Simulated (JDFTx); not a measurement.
System: Co(100) (Fm-3m bulk; lattice of mp-102, not re-optimised at this level), (1×1) cell of 5 atoms in 5 planes, area 6.17 Å² a face, 6.9 Å between the outermost planes in a cell 26.0 Å high; k mesh 10×10×1, Fermi width 0.004 Ha, spin-polarised from a ferromagnetic start. This isn't the element's usual form at ambient conditions.

Adsorbate: F on both faces at 1.00 monolayer, started ontop and relaxed in vacuum, keeping the symmetry of the start.

Level of theory: PBE, GBRV ultrasoft potentials, plane waves to 20/100 Ha; code: JDFTx (a modified build). The adsorption energy per F is [E(slab + 2 F) − E(slab)]/2 − (½ E(F2)), with the gas molecules relaxed at the same level and slab energies taken as (E + F)/2, the usual estimate of zero smearing. These are electronic energies without vibrational corrections. Reconstruction of the substrate beyond this cell is outside the model.

Task: Predict the adsorption energy and the geometry, and the change of the work function.

Result: -1.86 eV. F sits 1.72 Å above the highest substrate atom, bound to 1 Co at 1.72 Å. The work function goes from 4.64 to 8.86 eV. In CANDLE, water, 1 M NaCl, at zero charge, the adsorption energy is -1.86 eV and the potential of zero charge moves from -0.13 to 4.35 V vs SHE (4.44 V convention).
